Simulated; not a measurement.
A distorted cell of LiTaO3 (LiNbO3 type, space group R3c):

```yaml
crystal:
  lattice:
    - [2.59590, 1.49875, 4.64067]
    - [-2.59590, 1.49875, 4.64067]
    - [0.00000, -2.99749, 4.64067]
  atoms:
    - { symbol: Li, position: [0.67913, 0.70481, 0.73305] }
    - { symbol: Li, position: [0.20652, 0.23220, 0.17828] }
    - { symbol: Ta, position: [0.98930, 0.98759, 0.98643] }
    - { symbol: Ta, position: [0.48796, 0.48624, 0.48912] }
    - { symbol: O, position: [0.62655, 0.87063, 0.26126] }
    - { symbol: O, position: [0.86429, 0.26439, 0.62802] }
    - { symbol: O, position: [0.25844, 0.62246, 0.87277] }
    - { symbol: O, position: [0.75833, 0.37417, 0.12333] }
    - { symbol: O, position: [0.36783, 0.12481, 0.76147] }
    - { symbol: O, position: [0.12889, 0.76429, 0.36569] }
```

The numbers are results of PBE (plane waves to 420 eV, PAW, scalar-relativistic), not measurements. k mesh 8×8×8 (Γ-centred), Fermi-Dirac smearing 0.05 eV. Stress and pressure are positive under compression. LiTaO3 is run without spin polarisation. LiTaO3 was relaxed with its symmetry unable to fall. Spin-orbit coupling is left out, though Ta is heavy.

Problem. Predict the force on every atom, in eV/Å.

Solution. 
| atom | Fx | Fy | Fz |
|---|---|---|---|
| Li1 | 0.192 | 0.328 | -0.030 |
| Li2 | 0.243 | -0.481 | -0.051 |
| Ta3 | -0.404 | -0.480 | -0.011 |
| Ta4 | -0.313 | 0.500 | -0.010 |
| O5 | 0.029 | -0.017 | -0.061 |
| O6 | 0.134 | 0.048 | -0.005 |
| O7 | -0.065 | 0.242 | 0.124 |
| O8 | 0.166 | -0.096 | 0.027 |
| O9 | -0.011 | 0.038 | 0.084 |
| O10 | 0.029 | -0.081 | -0.067 |

Problem. What is the stress tensor (GPa)?

Solution. 
```
   0.32     0.46    -0.28
   0.46     0.58     0.11
  -0.28     0.11     0.05
```
The pressure, a third of the trace, is 0.32 GPa.

(A displaced cell: forces are minus the slopes of the energy, force constants its curvatures, and phonons follow from these.)
